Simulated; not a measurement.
Relaxed-ion elastic tensor of B in space group Pm-3m (No. 221; B on 6f) in GPa (Voigt order), DFT-PBEsol with PAW potentials; density 1.51 g/cm³, 11.86 Å³ per atom.

```csv
,1,2,3,4,5,6
1,160,111,111,0.0,0.0,0.0
2,111,160,111,0.0,0.0,0.0
3,111,111,160,0.0,0.0,0.0
4,0.0,0.0,0.0,26.2,0.0,0.0
5,0.0,0.0,0.0,0.0,26.2,0.0
6,0.0,0.0,0.0,0.0,0.0,26.2
```

Problem. Is the crystal mechanically stable?

Solution. Yes: the smallest eigenvalue of C is 26.2 GPa.

Problem. Work out the Voigt, Reuss and Hill averages.

Solution. K_V = 127, K_R = 127, K_H = 127; G_V = 25.5, G_R = 25.4, G_H = 25.4 GPa.

Problem. Give Young's modulus, Poisson's ratio, Pugh's ratio and the universal anisotropy index.

Solution. E = 9KG/(3K + G) = 71.6 GPa; ν = 0.41; K/G = 5.01 (ductile by the Pugh limit of 1.75); A_U = 5G_V/G_R + K_V/K_R − 6 = 0.01.

Problem. Estimate the sound speeds and the Debye temperature.

Solution. v_l = √((K + 4G/3)/ρ) = 10300 m/s, v_t = √(G/ρ) = 4100 m/s, mean 4650 m/s; Θ = (h/k)(3n/4πV)^(1/3) v_m = 606 K.

Problem. Give the Zener ratio and Young's modulus along [100], [110] and [111].

Solution. A = 2C44/(C11 − C12) = 1.08; 1/E = S11 − 2(S11 − S12 − S44/2)Γ with Γ = 0, 1/4, 1/3 gives 68.7, 72.3, 73.6 GPa.

The start of the workflow was typed in or built on a structure type; neither database checked (COD, Materials Project) lists it. It is not the phase usual at ambient conditions (space group No. 166). Symmetry was held in the PBEsol relaxation; whether a distortion lowers the energy is not shown. As this level gives no gap, shear constants depend on the k-mesh and smearing (Fermi–Dirac, 0.1 eV here).

Potentials: the earlier of the program's two PAW sets. The files were generated under PBE; for other functionals the program regenerates the frozen cores, and for LDA and PBEsol the local potential too.
